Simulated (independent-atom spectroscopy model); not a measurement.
Simulated ion backscattering from a thin film (Rutherford cross sections with L'Ecuyer screening, mean atomic weights, no energy loss or resonances); ideal resolution, and atoms about as light as the ion give no peak. Conditions: 2.3 MeV ⁴He ions, scattering angle 170°.

**Question.** Which composition gives this spectrum?

```csv
energy (keV),relative intensity
1189,1.5
1981,47.3
2089,100.0
```

In this model the signal per atom, relative to the largest, is 0.0307 for the peak at 1189, 0.473 for the peak at 1981, 1.00 for the peak at 2089.

A. Ho₂Mg₂Pd
B. Ho₂MgPd₂
C. HoMgPd
D. Ho₂Mg₃Pd₂

**Answer.** B. Assignments: 1189 Mg, 1981 Pd, 2089 Ho. Intensity over signal per atom gives Mg 1.5/0.0307 ≈ 50, Pd 47.3/0.473 ≈ 100, Ho 100.0/1.00 ≈ 100, in the ratio 1 : 2 : 2.
